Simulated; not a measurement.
## PbFCl-type CmNF

Computed with an electronic-structure code (plane waves, PAW, 420 eV cutoff): PBE with spin–orbit coupling, two-component spinors, 8×8×6 k-mesh, Gaussian smearing of 0.05 eV. The datasets are the program's generated set soft_2.

```
Cm N F
1.0
     3.93769    0.00000    0.00000
     0.00000    3.93769    0.00000
     0.00000    0.00000    5.86982
Cm N F
2 2 2
Direct
  0.50000 0.00000 0.19596
  0.00000 0.50000 0.80404
  0.00000 0.00000 0.00000
  0.50000 0.50000 0.00000
  0.50000 0.00000 0.59247
  0.00000 0.50000 0.40753
```

This is a trial structure made by placing the elements on a prototype's sites, so it needn't be the stable form.

Starting moments: Cm 6.0 μB on each such atom, all parallel. Spin axis [100] (Cartesian).

The run ends ferromagnetic, with site spin moments Cm 5.40; N -0.10; F 0.10 μB.

The pressure at this geometry is -4.0 GPa.

Question: Which orbitals carry the states at the Fermi level, and how many states are there?

Answer: Within 0.1 eV of it: Cm 5f 47 %, N 2p 34 %, Cm 6d 12 % (shares among the projected shells; no valence p shell of Cm is among them). The density of states at the Fermi level is about 2.2 states/eV per cell, averaged over 0.3 eV.

Density of states (tetrahedra, averaged over 0.5 eV; states/eV per cell of 6 atoms; energy in eV from the Fermi level; projections on Löwdin-orthogonalised atomic orbitals, summed over sites):

| E | total | F 2p | N 2p | Cm 5f j=5/2 | Cm 5f j=7/2 | Cm 6d |
| --- | --- | --- | --- | --- | --- | --- |
| -5.10 | 1.1 | 0.7 | 0.2 | 0.0 | 0.0 | 0.2 |
| -4.60 | 8.0 | 5.9 | 0.6 | 0.2 | 0.1 | 0.8 |
| -4.10 | 8.2 | 6.6 | 0.4 | 0.2 | 0.1 | 0.7 |
| -3.60 | 6.1 | 4.8 | 0.5 | 0.2 | 0.1 | 0.3 |
| -3.10 | 6.7 | 1.8 | 2.4 | 1.1 | 0.5 | 0.7 |
| -2.60 | 8.0 | 0.9 | 3.1 | 1.9 | 0.9 | 0.8 |
| -2.10 | 9.1 | 0.6 | 2.7 | 3.6 | 1.4 | 0.6 |
| -1.60 | 10.5 | 0.4 | 1.6 | 5.1 | 2.8 | 0.4 |
| -1.10 | 7.5 | 0.2 | 1.6 | 2.0 | 3.3 | 0.3 |
| -0.60 | 5.2 | 0.2 | 0.9 | 0.9 | 2.7 | 0.4 |
| -0.10 | 2.2 | 0.1 | 0.7 | 0.4 | 0.7 | 0.3 |
| 0.40 | 1.7 | 0.0 | 0.8 | 0.3 | 0.3 | 0.2 |
| 0.90 | 1.7 | 0.0 | 1.0 | 0.3 | 0.1 | 0.1 |
| 1.40 | 2.2 | 0.0 | 0.0 | 1.3 | 0.9 | 0.0 |

Formal charges Cm⁴⁺, N³⁻, F⁻ leave Cm⁴⁺ with an open 5f⁶ shell. The run still finds no gap: within 0.1 eV of the Fermi level the projected states are 47 % Cm 5f, 34 % N 2p, 12 % Cm 6d.

Of the 7.01 f electrons on Cm, 3.87 have j = 5/2 and 3.14 have j = 7/2, a share of 55 % in j = 5/2. Without spin–orbit coupling the share would be 6/14 = 43 %, in the jj limit 86 %, so the shell stands 29 % of the way to jj coupling; exchange, which aligns spins across both levels, holds it back.

Without a U the 5f levels of Cm lie too near the Fermi level, so their share of the states there, and what hangs on it, is overstated. Site moments are of spin, integrated over Gaussian weights of 0.5 Å, which gives about a tenth less on f atoms than spheres do. The moments were started parallel, and the real magnetic order may be another.

A lower state of the open shells can't be excluded.

On the Cm 5f shell the spin moment is 5.96 μB and the orbital moment 0.10 μB, opposed to it, 5.86 μB net (projected on atomic orbitals, along the moments' axis).

Cost: of two timed runs behind this (inputs of 6 atoms), the shorter took 52 s of wall time and the longer 5.7 min, on 4 threads (processor not recorded). Among them: PBE single point with spin-orbit coupling, 5.7 min. The program was a development build.
